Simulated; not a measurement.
Monolayer Ti$_{2}$CO$_{2}$ (M2XT2 MXene (fcc sites)-type, P-3m1 in the vacuum cell, 5 atoms) under equal strain ε along x and y, atoms relaxed, PBE in a plane-wave PAW code. Strained cells keep size and symmetry, so buckling is not allowed; words on stability below refer to the unstrained layer.

```csv
ε (%),tension xx (N/m)
-4,?
-2,-7.58
0,0.00
2,6.52
4,12.07
```

Problem. Fit the shown tensions and predict the withheld one.

Solution. A parabola gives σ = -0.01 + 352.7ε + (-1269)ε² N/m, whose slope estimates C11 + C12. At ε = -0.04 that is -16.15 N/m. The run itself gave -16.06 N/m.

The layer was typed in or built on a layer type; whether it exists free-standing was not checked. The PBE relaxation kept the symmetry of its start; whether a distortion lowers the energy is not shown. No spin polarisation was allowed.

Potentials: the later of the program's two PAW sets.
